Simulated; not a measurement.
## Is this Sc2Cu3 stable against decomposition?

All numbers below come from an electronic-structure code, DFT PBE, scalar-relativistic, plane waves, PAW. All cells share a 420 eV cutoff and Γ-centred k meshes spaced about 0.3 Å⁻¹ or finer (0.25 for metals, 2π included). No spin polarisation.

Energies over the elements count from the elements' standard structures at the same level, with no fitted energy shifts.

Temperature and zero-point effects are left out. The k mesh leaves some 4 meV/atom of noise in the energy of each metallic cell.

The competitors are the elements and 2 reference phases of this chemical system (from databases or known types: ScCu, ScCu2), relaxed at the same level; other known phases may be missing.

The candidate was reached from: a cell proposed by chemical analogy.

```cif
data_structure
_symmetry_space_group_name_H-M 'P 1'
_symmetry_Int_Tables_number 1
_cell_length_a 7.8573
_cell_length_b 7.8573
_cell_length_c 7.8573
_cell_angle_alpha 155.923
_cell_angle_beta 155.923
_cell_angle_gamma 34.311
_cell_volume 80.65
loop_
_atom_site_label
_atom_site_type_symbol
_atom_site_fract_x
_atom_site_fract_y
_atom_site_fract_z
_atom_site_occupancy
Sc1 Sc 0.60746 0.60746 0.00000 1
Sc2 Sc 0.39254 0.39254 0.00000 1
Cu1 Cu 0.79058 0.79058 0.00000 1
Cu2 Cu 0.20941 0.20941 0.00000 1
Cu3 Cu 0.00000 0.00000 0.00000 1
```

The lowest competing mixture at this composition:

```
phase       space group             source  share of atoms  ΔE_f (eV/atom)
 ScCu   Pm-3m (No. 221)                COD          0.4000          -0.284
ScCu2  I4/mmm (No. 139)  Materials Project          0.6000          -0.264
```

Question: What are the hull's energy here, the candidate's formation energy and its margin?

Answer: The hull lies at -0.272 eV/atom, the weighted sum of the last column. The candidate has -0.255 eV/atom, which is 17 meV/atom above it. The candidate matches no cell in the subsets of the Crystallography Open Database and the Materials Project at hand. Such a margin is small enough for a metastable phase. Phonons aren't part of this comparison.
